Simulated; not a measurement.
# Vacancy hop by nudged elastic band: NaZnSb

input.yaml:

```yaml
crystal:
  lattice:
    - [8.878758, 0.0, 0.0]
    - [0.0, 8.878758, 0.0]
    - [0.0, 0.0, 7.488953]
  atoms:
    - { symbol: Zn, position: [0.37602234, 0.12396661, 0.49588347] }
    - { symbol: Zn, position: [0.12684433, 0.37894497, 0.50463727] }
    - { symbol: Na, position: [0.12159211, 0.12673274, 0.15279082] }
    - { symbol: Na, position: [0.37739082, 0.37166317, 0.85055267] }
    - { symbol: Sb, position: [0.12277813, 0.12867935, 0.72166867] }
    - { symbol: Sb, position: [0.37828576, 0.37720624, 0.27331305] }
    - { symbol: Zn, position: [0.37070632, 0.62309333, 0.50160065] }
    - { symbol: Na, position: [0.12386609, 0.62735549, 0.15314554] }
    - { symbol: Na, position: [0.37695385, 0.87717458, 0.84144704] }
    - { symbol: Sb, position: [0.12205149, 0.62545826, 0.72461034] }
    - { symbol: Sb, position: [0.37606449, 0.87427584, 0.28044303] }
    - { symbol: Zn, position: [0.87185367, 0.12434649, 0.50192859] }
    - { symbol: Zn, position: [0.62536479, 0.37487738, 0.5004116] }
    - { symbol: Na, position: [0.62636862, 0.12414594, 0.15354737] }
    - { symbol: Na, position: [0.87277647, 0.3716253, 0.8472728] }
    - { symbol: Sb, position: [0.62529401, 0.12209449, 0.72379285] }
    - { symbol: Sb, position: [0.87520694, 0.37334361, 0.27679325] }
    - { symbol: Zn, position: [0.87343814, 0.62251796, 0.4978362] }
    - { symbol: Zn, position: [0.62227862, 0.87468712, 0.49966618] }
    - { symbol: Na, position: [0.62386011, 0.62588132, 0.15622261] }
    - { symbol: Na, position: [0.87734546, 0.87293279, 0.85177841] }
    - { symbol: Sb, position: [0.62444842, 0.6288594, 0.71970845] }
    - { symbol: Sb, position: [0.87574557, 0.87685983, 0.27603321] }
kpoints:
  mp_grid: { grid: [2, 2, 2] }
magnetization:
  spin_polarized: false
scf:
  occupations: { method: gaussian, width: 0.1 }
hamiltonian:
  pseudopotentials: { kind: paw }
  xc: pbe
basis:
  ecutwfc: 420
neb:
  images: 3
  relax_end_points: true
  climbing: true
  f_tol: 0.05
  max_iterations: 40
  order_check: false
  final_atoms:
    - { symbol: Zn, position: [0.37602234, 0.12396661, 0.49588347] }
    - { symbol: Zn, position: [0.12684433, 0.37894497, 0.50463727] }
    - { symbol: Na, position: [0.12159211, 0.12673274, 0.15279082] }
    - { symbol: Na, position: [0.37739082, 0.37166317, 0.85055267] }
    - { symbol: Sb, position: [0.12277813, 0.12867935, 0.72166867] }
    - { symbol: Sb, position: [0.37828576, 0.37720624, 0.27331305] }
    - { symbol: Zn, position: [0.37070632, 0.62309333, 0.50160065] }
    - { symbol: Na, position: [0.12386609, 0.62735549, 0.15314554] }
    - { symbol: Na, position: [0.37695385, 0.87717458, 0.84144704] }
    - { symbol: Sb, position: [0.12205149, 0.62545826, 0.72461034] }
    - { symbol: Sb, position: [0.37606449, 0.87427584, 0.28044303] }
    - { symbol: Zn, position: [1.12387614, -0.12411978, 0.50151779] }
    - { symbol: Zn, position: [0.62536479, 0.37487738, 0.5004116] }
    - { symbol: Na, position: [0.62636862, 0.12414594, 0.15354737] }
    - { symbol: Na, position: [0.87277647, 0.3716253, 0.8472728] }
    - { symbol: Sb, position: [0.62529401, 0.12209449, 0.72379285] }
    - { symbol: Sb, position: [0.87520694, 0.37334361, 0.27679325] }
    - { symbol: Zn, position: [0.87343814, 0.62251796, 0.4978362] }
    - { symbol: Zn, position: [0.62227862, 0.87468712, 0.49966618] }
    - { symbol: Na, position: [0.62386011, 0.62588132, 0.15622261] }
    - { symbol: Na, position: [0.87734546, 0.87293279, 0.85177841] }
    - { symbol: Sb, position: [0.62444842, 0.6288594, 0.71970845] }
    - { symbol: Sb, position: [0.87574557, 0.87685983, 0.27603321] }
```

Launch command:

```bash
dft run input.yaml --threads 4 --pin off --max-ram 8192MiB --backend cpu --events-out ev --progress --plain --runs-dir out
```

Origin of the cell: a database entry, scaled a little.

The cell is 2×2×1 cells of NaZnSb with one Zn taken out; atom 12 (Zn) hops into the empty site, 3.14 Å away before the end points are relaxed. All atoms were shaken by about 0.02 Å first.

Output (shortened):

```
Warning: neb: disabling space-group detection — the band's intermediate images generally break the endpoint symmetry, so no spatial operation reduces the k-mesh or symmetrises the density, ex […]
Pseudopotentials: kind: paw
Pseudopotential: Zn, paw, valence charge 12, recommended cutoff 420 eV (normal), Zn.paw
Pseudopotential: Na, paw, valence charge 9, recommended cutoff 420 eV (normal), Na.paw
Pseudopotential: Sb, paw, valence charge 15, recommended cutoff 420 eV (normal), Sb.paw
Functional definition: PBE
  exchange = pbe_x(kappa = kappa, mu = beta*pi^2/3)
  correlation = pbe_c(beta = beta)
parallel-image band execution: 3 concurrent image workers
NEB image 0
Crystal: 23 atoms, lattice volume = 590.372 Å³
Basis set: ecut = 420 eV, 11561 PW (Γ), exchange–correlation on 120×120×108 points (8 copies of the dense FFT grid, shifted against one another)
[… 9 lines left out …]
Initial density: superposition of atomic densities (neutral atoms: chi_scale 0, normalization atom), corrected by the library's trained network
Functional: x = pbe(κ = 0.804, μ = 0.219515), c = pbe(β = 0.066725)
SCF iter   1: F=—  HF=-87006.781923 eV  Δρ=1.31e-3  dr2=2.28e-2  defer=51
SCF iter   2: F=—  HF=-87006.770813 eV  Δρ=7.62e-4  dr2=5.55e-3  defer=61
SCF iter   3: F=—  HF=-87006.769850 eV  Δρ=3.13e-4  dr2=8.58e-4  defer=61
[… 2 lines left out …]
SCF iter   6: F=—  HF=-87006.769370 eV  Δρ=1.42e-5  dr2=2.02e-6  defer=61
SCF iter   7: F=—  HF=-87006.769370 eV  Δρ=5.11e-6  dr2=2.42e-7  defer=61
SCF iter   8: F=-87006.769370 eV  HF=-87006.769370 eV  Δρ=2.09e-6  dr2=2.28e-8
NEB iter   1: max|band force component| = 2.395e0 eV/Å  barrier→ = 1.2358 eV  barrier← = 1.2376 eV  Δτ_max = 0.1977 Å  (48 SCF iters)
NEB iter   2: max|band force component| = 1.860e-1 eV/Å  barrier→ = 0.5962 eV  barrier← = 0.5980 eV  CI = image 2  Δτ_max = 0.0421 Å  (25 SCF iters)
NEB iter   3: max|band force component| = 6.468e-2 eV/Å  barrier→ = 0.5744 eV  barrier← = 0.5762 eV  CI = image 2  Δτ_max = 0.0399 Å  (24 SCF iters)
NEB iter   4: max|band force component| = 2.469e-2 eV/Å  barrier→ = 0.5678 eV  barrier← = 0.5697 eV  CI = image 2  Δτ_max = 0.0000 Å  (24 SCF iters)
--- NEB band (5 images, 4 band iterations, 121 SCF iterations, 82 more in tests of the images' electronic states and relaxations of end points) ---
  forward barrier  = 0.567827 eV
  backward barrier = 0.569655 eV
  lagrangian_above_aufbau_ev (what the smearing adds, to first order; not taken off the barriers): saddle image -0.031770 eV, end points -0.020728 and -0.021144 eV
  climbing image's point = of an order that was not read
  energies are F+E_penalty+E_count in eV, relative to image 0
  image     s (Å)  Δ vs image 0  max|band force component| (eV/Å)
      0    0.0000      0.000000                                 —
      1    0.7567      0.283074                          1.025e-2
  *   2    1.5135      0.567827                          2.469e-2
      3    2.2981      0.266381                          1.320e-2
      4    3.0828     -0.001827                                 —
```

The converged band:

```
image  path over all atoms (Å)  ΔF (eV)  Zn x      y  z (Å)
    0                     0.00    0.000  7.85   1.02   3.74
    1                     0.76    0.283  8.34   0.54   3.74
    2                     1.51    0.568  8.88   0.00   3.75
    3                     2.30    0.266  9.43  -0.55   3.76
    4                     3.08   -0.002  9.93  -1.02   3.75
```

Highest image (2), forces in eV/Å:

```xyz
23
Lattice="8.879 0.000 0.000 0.000 8.879 0.000 0.000 0.000 7.489" Properties=species:S:1:pos:R:3:forces:R:3 pbc="T T T" image=2
Zn    3.312    1.038    3.813   -0.002    0.002    0.002
Zn    1.042    3.321    3.813   -0.001   -0.003    0.002
Na    1.151    1.142    1.178   -0.001    0.005    0.002
Na    3.385    3.392    6.343    0.001    0.000   -0.002
Sb    1.201    1.210    5.588   -0.005   -0.006   -0.024
Sb    3.321    3.313    2.163    0.001    0.009   -0.004
Zn    3.220    5.648    3.750    0.008   -0.007   -0.003
Na    1.103    5.538    1.163   -0.003   -0.001    0.001
Na    3.331    7.780    6.330    0.004    0.000   -0.001
Sb    1.073    5.596    5.403   -0.007    0.006   -0.001
Sb    3.286    7.791    2.094   -0.007    0.009   -0.002
Zn    8.875    0.001    3.747    0.000    0.001    0.000
Zn    5.652    3.232    3.742   -0.006    0.006    0.003
Na    5.543    1.101    1.162   -0.004    0.000    0.001
Na    7.770    3.343    6.329    0.002    0.001   -0.001
Sb    5.588    1.089    5.398    0.008   -0.008    0.001
Sb    7.799    3.287    2.089    0.005   -0.009    0.002
Zn    7.830    5.560    3.680    0.003    0.004   -0.003
Zn    5.562    7.842    3.678    0.001   -0.002   -0.001
Na    5.489    5.489    1.150   -0.002    0.001    0.001
Na    7.721    7.738    6.315    0.002   -0.004   -0.002
Sb    5.552    5.567    5.329   -0.002   -0.007    0.003
Sb    7.673    7.671    1.904    0.004    0.005    0.025
```

Barrier of this path: 0.57 eV forwards, 0.57 eV backwards, after 4 band iterations.

Caveats: no spin-orbit coupling, though heavy elements are present; the k mesh is coarse if the cell is a metal; a small cell with a neutral vacancy and no spin, whose shape can make like sites unlike; the cell is held at a rescaled volume, and strain moves barriers; the hop was drawn among near neighbours and need not be the easiest path; few images and a loose tolerance, and neither the top nor the ends were tested for their order.

It ran for 6.9 min on 4 threads of Arm Neoverse V1, on a shared host, peak memory 3.7 GiB, from the program's own first density.
